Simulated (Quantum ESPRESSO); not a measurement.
# Quadrupole interaction in K$_{2}$LiAlH$_{6}$

```
AlK2LiH6
1.0
    0.00000     3.88035     3.88035
    3.88035     0.00000     3.88035
    3.88035     3.88035     0.00000
K Li Al H
2 1 1 6
Cartesian
  5.82052   5.82052   5.82052
  1.94017   1.94017   1.94017
  3.88035   3.88035   3.88035
  0.00000   0.00000   0.00000
  1.76859   3.88035   3.88035
  5.99211   3.88035   3.88035
  3.88035   1.76859   3.88035
  3.88035   5.99211   3.88035
  3.88035   3.88035   1.76859
  3.88035   3.88035   5.99211
```
Geometry: a computed entry of the Materials Project; it was not checked against measured cells. It is K2LiAlH6 in Fm-3m; whether this form has been observed was not checked. Stability against distortions was not tested. Forces on the atoms reach 0.12 eV/Å at this level.

Convention: |Vzz| is the largest principal value, η_Q = (Vxx − Vyy)/Vzz, |C_Q| = |eQVzz/h|. Cores are frozen. Against all-electron runs on small test molecules, this scheme's |Vzz| missed by −3 to +1 % on H. Static lattice: thermal averaging is not included.

Quadrupole moments taken as inputs (sizes, barn, from the tables of PySCF and pymatgen): ³⁹K 0.0585, ⁷Li 0.0401, ²⁷Al 0.1466, ²H 0.00286.

Task: What do the calculations give at each independent site (field gradients by PBE PAW (JTH datasets; density from pw.x of a modified build of Quantum ESPRESSO, gradients reconstructed from it by a script), 30 Ha, k-mesh 5×5×5 through Γ)?

Result: 
| site | site symmetry | Vzz (a.u.) | η_Q | ∣C_Q∣ (MHz) |
|---|---|---|---|---|
| K (atoms 1, 2) | -43m | 0 | – | 0 (³⁹K) |
| Li (atom 3) | m-3m | 0 | – | 0 (⁷Li) |
| Al (atom 4) | m-3m | 0 | – | 0 (²⁷Al) |
| H (atoms 5, 6, 7, 8, 9, 10) | 4mm | 0.061 | 0.00 | 0.041 (²H) |
